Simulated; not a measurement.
TiS2 (CdI2 type)

```cif
data_S2Ti
_chemical_formula_sum 'Ti1 S2'
_space_group_name_H-M_alt 'P-3m1'
_space_group_IT_number 164
_space_group_name_Hall '-P 3 2"'
_cell_length_a 3.40998
_cell_length_b 3.40998
_cell_length_c 5.74070
_cell_angle_alpha 90.000
_cell_angle_beta 90.000
_cell_angle_gamma 120.000
loop_
_atom_site_label
_atom_site_type_symbol
_atom_site_symmetry_multiplicity
_atom_site_Wyckoff_symbol
_atom_site_fract_x
_atom_site_fract_y
_atom_site_fract_z
_atom_site_occupancy
Ti1 Ti 1 a 0.00000 0.00000 0.00000 1
S1 S 2 d 0.33333 0.66667 0.24491 1
```

The relaxed cell is deformed in two ways at once: its volume V is scaled, and at that volume it is stretched along z (the c axis of the conventional cell) so that c/a changes. Fractional atomic positions are held.

All values below come from r2SCAN+rVV10 (plane waves to 500 eV, PAW, scalar-relativistic). k mesh 16×16×8 (Γ-centred), Fermi-Dirac smearing 0.05 eV. E stands for the smeared free energy. As the atoms are clamped, bonds stretch with the cell, which overstates energies and stresses. As the smearing reaches across the gap at some points, the response to shear is sensitive to the k mesh, so small differences along c/a are uncertain. TiS2 is run without spin polarisation. TiS2 was relaxed with its symmetry unable to fall. ΔE is measured from the relaxed starting cell.

Question: Give the computed ΔE (meV/atom) at all points of the grid V/V₀ = 0.920, 0.947, 0.973, 1.000, 1.027, 1.053, 1.080 by (c/a)/(c/a)₀ = 0.920, 0.947, 0.973, 1.000, 1.027, 1.053, 1.080.

Answer: ΔE (meV/atom), with V/V₀ across and (c/a)/(c/a)₀ down:

```tsv
(c/a)/(c/a)₀ \ V/V₀	0.920	0.947	0.973	1.000	1.027	1.053	1.080
0.920	66	41	28	25	30	44	64
0.947	54	29	15	11	16	29	49
0.973	48	22	7	3	7	20	39
1.000	46	20	5	0	4	16	36
1.027	50	23	8	3	7	19	37
1.053	58	31	16	11	14	26	45
1.080	72	44	29	23	27	39	57
```

(Under strain, the slope of the energy per volume gives the stress and its curvature an elastic modulus.)
